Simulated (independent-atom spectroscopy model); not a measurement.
Calculated: angle-resolved photoelectron peak ratio of a uniform film on a substrate, with effective attenuation lengths from TPP-2M inelastic mean free paths (nominal band gaps) corrected for elastic scattering by the single-scattering albedo, Dirac-Hartree-Slater cross sections, magic-angle geometry in the dipole approximation. Angles are from the surface normal. Film Au (18.8 g/cm³) on SrTiO₃ (5.12 g/cm³), photon energy 9251.7 eV, peaks Au 3p3/2 (film) and Ti 1s (substrate).

Attenuation lengths: 4.59 nm for the film peak in the film, 3.16 nm for the substrate peak in the film and 5.83 nm in the substrate.

Question: The model is R = R∞·[1 − exp(−d/(L_f cos θ))]/exp(−d/(L_s cos θ)), with L_f and L_s the lengths of the film and substrate peaks in the film, and R∞ = 2.990 the ratio of the two bulk signals. How thick is the film?

```tsv
emission angle (°)	film/substrate ratio
0	19.9
10	20.7
20	23.4
30	29.4
40	42.5
45	55.1
50	76.6
55	118
```

Answer: d = 6.8 nm. At normal emission 1 − exp(−d/L_f) = 0.773 and exp(−d/L_s) = 0.116, which gives R ≈ 19.9.
